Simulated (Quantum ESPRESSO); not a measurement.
# Quadrupole interaction in BeH2 (changed cell)

```
CELL_PARAMETERS angstrom
     -2.07133     4.52506     3.74156
      2.07133    -4.52506     3.74156
      2.07133     4.52506    -3.74156
ATOMIC_POSITIONS crystal
  Be 0.25000 0.75000 0.50000
  Be 0.75000 0.25000 0.50000
  Be 0.16841 0.61950 0.78791
  Be 0.83159 0.38050 0.21209
  Be 0.33159 0.11950 0.45109
  Be 0.66841 0.88050 0.54891
  H  0.56502 0.37968 0.63849
  H  0.43498 0.62032 0.36151
  H  0.74118 0.92653 0.36151
  H  0.25882 0.07347 0.63849
  H  0.93498 0.57347 0.81466
  H  0.06502 0.42653 0.18534
  H  0.75882 0.12032 0.18534
  H  0.24118 0.87968 0.81466
  H  0.68990 0.22409 0.91399
  H  0.31010 0.77591 0.08601
  H  0.81010 0.72409 0.53420
  H  0.18990 0.27591 0.46580
```
The cell was made here from a computed Materials Project entry: strained by -2 % along the third axis of the standard frame and by +1 % across it, atoms relaxed (PBE without dispersion, pw.x of a modified build of Quantum ESPRESSO, symmetry kept). The parent is BeH2 in Ibam; whether this form has been observed was not checked. Stability against distortions was not tested.

Convention: |Vzz| is the largest principal value, η_Q = (Vxx − Vyy)/Vzz, |C_Q| = |eQVzz/h|. Cores are frozen. Against all-electron runs on small test molecules, this scheme's |Vzz| missed by −3 to +1 % on H.

Quadrupole moments taken as inputs (sizes, barn, from the tables of PySCF and pymatgen): ⁹Be 0.0529, ²H 0.00286.

What do the calculations give at each independent site (field gradients by the PAW reconstruction of the field gradient on a scalar-relativistic PBE ground state (Quantum ESPRESSO, JTH datasets), 30 Ha, k-mesh 6×6×6 through Γ)?


```json
[
 {"site": "Be1 (atoms 1, 2)", "site symmetry": "222", "Vzz (a.u.)": "under 0.02", "η_Q": "–", "∣C_Q∣ (MHz)": "under 0.25 (⁹Be)"},
 {"site": "Be2 (atoms 3, 4, 5, 6)", "site symmetry": "m", "Vzz (a.u.)": "under 0.02", "η_Q": "–", "∣C_Q∣ (MHz)": "under 0.25 (⁹Be)"},
 {"site": "H1 (atoms 7, 8, 9, 10, 11, 12, …)", "site symmetry": "1", "Vzz (a.u.)": "0.131", "η_Q": "0.44", "∣C_Q∣ (MHz)": "0.088 (²H)"},
 {"site": "H2 (atoms 15, 16, 17, 18)", "site symmetry": "m", "Vzz (a.u.)": "0.139", "η_Q": "0.35", "∣C_Q∣ (MHz)": "0.093 (²H)"}
]
```
